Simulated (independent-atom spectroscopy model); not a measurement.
X-ray reflectivity of Au / La₂O₃ / HfN / Al₂O₃

Simulated: specular X-ray reflectivity by Parratt recursion with Névot-Croce roughness and Henke factors; no beam divergence or background; θ is the grazing angle of incidence, not 2θ. Photon energy 10000 eV; layers from the top.

```
layer  density (g/cm³)  thickness (nm)  roughness of its top (nm)
   Au             17.9            29.2                       0.65
La₂O₃             6.22            1.79                        0.6
  HfN            12.87            10.8                       0.45
Al₂O₃             3.95       substrate                       0.66
```

| θ (°) | log₁₀ R |
| --- | --- |
| 0.07 | -0.01 |
| 0.09 | -0.01 |
| 0.11 | -0.02 |
| 0.13 | -0.02 |
| 0.15 | -0.03 |
| 0.17 | -0.03 |
| 0.19 | -0.03 |
| 0.21 | -0.04 |
| 0.23 | -0.04 |
| 0.25 | -0.05 |
| 0.27 | -0.06 |
| 0.29 | -0.06 |
| 0.31 | -0.07 |
| 0.33 | -0.08 |
| 0.35 | -0.10 |
| 0.37 | -0.12 |
| 0.39 | -0.15 |
| 0.41 | -0.21 |
| 0.43 | -0.39 |
| 0.45 | -0.65 |
| 0.47 | -0.77 |
| 0.49 | -1.16 |
| 0.51 | -1.11 |
| 0.53 | -1.16 |
| 0.55 | -1.40 |
| 0.57 | -1.77 |
| 0.59 | -1.59 |
| 0.61 | -1.41 |
| 0.63 | -1.66 |
| 0.65 | -2.54 |
| 0.67 | -1.97 |
| 0.69 | -1.69 |
| 0.71 | -1.87 |
| 0.73 | -2.45 |
| 0.75 | -2.67 |
| 0.77 | -2.33 |
| 0.79 | -2.18 |
| 0.81 | -2.19 |
| 0.83 | -2.47 |
| 0.85 | -3.47 |
| 0.87 | -2.80 |
| 0.89 | -2.31 |
| 0.91 | -2.30 |
| 0.93 | -2.74 |
| 0.95 | -4.70 |
| 0.97 | -3.00 |
| 0.99 | -2.66 |
| 1.01 | -2.72 |
| 1.03 | -3.04 |
| 1.05 | -3.62 |
| 1.07 | -4.00 |
| 1.09 | -3.34 |
| 1.11 | -3.00 |
| 1.13 | -2.97 |
| 1.15 | -3.31 |
| 1.17 | -4.76 |
| 1.19 | -3.68 |
| 1.21 | -3.19 |
| 1.23 | -3.17 |
| 1.25 | -3.52 |

The reflectivity stays below one half from 0.43° on. Away from its ends the grid shows 8 minima deeper than 0.02 in log₁₀ R, and log₁₀ R is -3.5 at 1.25°.
